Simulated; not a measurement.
Here is the system:

CoGe2:
```cif
data_Co4Ge8
_chemical_formula_sum 'Co4 Ge8'
_space_group_name_H-M_alt 'P 1'
_space_group_IT_number 1
_cell_length_a 6.08114
_cell_length_b 6.08114
_cell_length_c 5.60499
_cell_angle_alpha 90.000
_cell_angle_beta 90.000
_cell_angle_gamma 54.850
loop_
_space_group_symop_operation_xyz
  'x, y, z'
loop_
_atom_site_label
_atom_site_type_symbol
_atom_site_fract_x
_atom_site_fract_y
_atom_site_fract_z
_atom_site_occupancy
Co1 Co 0.61693 0.61693 0.00000 1
Co2 Co 0.38307 0.38307 0.00000 1
Co3 Co 0.88307 0.88307 0.50000 1
Co4 Co 0.11693 0.11693 0.50000 1
Ge1 Ge 0.65835 0.34165 0.65838 1
Ge2 Ge 0.34165 0.65835 0.34162 1
Ge3 Ge 0.84165 0.15835 0.15838 1
Ge4 Ge 0.15835 0.84165 0.84162 1
Ge5 Ge 0.99820 0.50180 0.75000 1
Ge6 Ge 0.00180 0.49820 0.25000 1
Ge7 Ge 0.50180 0.99820 0.25000 1
Ge8 Ge 0.49820 0.00180 0.75000 1
```

This is the r²SCAN-relaxed structure.

All from r²SCAN (plane waves, PAW), unless another level is named. Give the electronic character.

metallic (no gap).

And the density of states at the Fermi level?

0.27 states/eV per atom (mean over ±0.08 eV).

Give the formation energy from the elements (no fitted shifts).

-12 meV/atom.

Space group Cmce. The workflow started from a Materials Project entry (that database holds measured and hypothetical structures alike); the Crystallography Open Database copy checked does not list it. Its standing as an ambient phase is unchecked. The r²SCAN relaxation kept the symmetry of its start; whether a distortion lowers the energy is not shown. No spin polarisation was allowed. The references are the lowest solids computed at this level, not always the standard phases. Spin–orbit coupling is left out wherever it is not named.

Potentials: the later of the program's two PAW sets.
